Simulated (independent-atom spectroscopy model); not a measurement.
Simulated for a thin foil from relativistic binary-encounter-Bethe cross sections with tabulated yields, Coster-Kronig feeding and branching; no absorption or detector response. Only a fixed set of main lines is modelled (Kα, Kβ; from Sc Lℓ, Lη, Lα, Lβ1-4,6,15, Lγ1-3; from Gd Mα and Mβ, which are rough), and Siegbahn partners within 80 eV are merged at their weighted mean. Lines under 0.5 % are left out. Conditions: 80 keV beam, spectrum up to 20 keV.

Task: Which composition gives this spectrum?

```csv
energy (keV),relative intensity
2.422,100.0
2.525,50.8
3.795,1.0
4.285,26.5
4.620,11.7
4.690,4.6
4.935,4.0
5.281,1.8
5.549,1.0
9.419,2.5
10.731,4.8
10.839,42.0
12.480,0.62
12.691,2.0
12.976,9.1
13.024,15.4
13.211,2.1
15.248,3.2
15.582,0.51
15.709,0.60
```

In this model the signal per atom, relative to the largest, is 1.00 for the peak at 2.422, 0.531 for the peak at 4.285.

A. Cs₂Bi
B. CsBi₂
C. Cs₃Bi
D. Cs₃Bi₂

Result: B. Assignments: 2.422 Bi Mα1,2, 2.525 Bi Mβ, 3.795 Cs Lℓ, 4.285 Cs Lα1,2, 4.620 Cs Lβ1, 4.690 Cs Lβ3,4, 4.935 Cs Lβ2,15, 5.281 Cs Lγ1, 5.549 Cs Lγ2,3, 9.419 Bi Lℓ, 10.731 Bi Lα2, 10.839 Bi Lα1, 12.480 Bi Lβ6, 12.691 Bi Lβ4, 12.976 Bi Lβ2,15, 13.024 Bi Lβ1, 13.211 Bi Lβ3, 15.248 Bi Lγ1, 15.582 Bi Lγ2, 15.709 Bi Lγ3. Intensity over signal per atom gives Bi 100.0/1.00 ≈ 100, Cs 26.5/0.531 ≈ 50, in the ratio 2 : 1.
